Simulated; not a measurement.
Li (fcc (Cu type), space group No. 225) under volume change, PBE (plane waves, PAW), scaled uniformly.

```csv
V (Å³/atom),E − E(relaxed) (meV/atom),P (GPa)
18.387,8.0,1.52
18.993,…,…
19.599,0.8,0.44
20.205,0.0,-0.01
20.811,0.8,-0.39
21.417,…,…
22.023,6.3,-1.04
```

Problem. What belongs in the gaps?

Solution. 
- 21.417, E − E(relaxed) (meV/atom): 2.9
- 21.417, P (GPa): -0.74
- 18.993, E − E(relaxed) (meV/atom): 3.4
- 18.993, P (GPa): 0.94

Problem. What does a third-order Birch–Murnaghan fit give for V₀, B₀ and B′?

Solution. V₀ = 20.20 Å³/atom, B₀ = 13.9 GPa, B′ = 3.3.

Space group Fm-3m (fcc (Cu type)). The cell is a constructed one: a structure type filled with these elements; the Crystallography Open Database files this formula in space group No. 225, but the cells were not matched. It is not the phase usual at ambient conditions (space group No. 229). The cell was relaxed with PBE under the symmetry of its start; phonons on a q-mesh show no instability.

Potentials: the later of the program's two PAW sets.
